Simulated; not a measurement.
Au (hcp (Mg type), P6_3/mmc) at seven volumes, the unnamed program at the PBEsol level (PAW), shape and atoms relaxed at each. One row is withheld.

```csv
V (Å³/atom),P (GPa)
15.499,21.35
16.010,12.75
16.521,?
17.032,0.00
17.543,-4.68
18.054,-8.43
18.565,-11.42
```

Fit the shown pressures and predict the withheld one.

P = (3/2)B₀(x^(7/2) − x^(5/2))[1 + (3/4)(B′ − 4)(x − 1)] with x = (V₀/V)^(2/3). Least squares on the six rows gives V₀ = 17.031 Å³/atom, B₀ = 172 GPa, B′ = 5.94. At V = 16.521, x = 1.0205 and P = 5.72 GPa. The run itself gave 5.73 GPa.

The workflow started from an entry of the Crystallography Open Database (COD), which files this formula under 2 space groups. It is not the phase usual at ambient conditions (space group No. 225). Symmetry was held in the PBEsol relaxation; of distortions, only those at the zone centre were tested. Spin–orbit coupling is left out wherever it is not named.

Potentials: the earlier of the program's two PAW sets. The files were generated under PBE; for other functionals the program regenerates the frozen cores, and for LDA and PBEsol the local potential too.
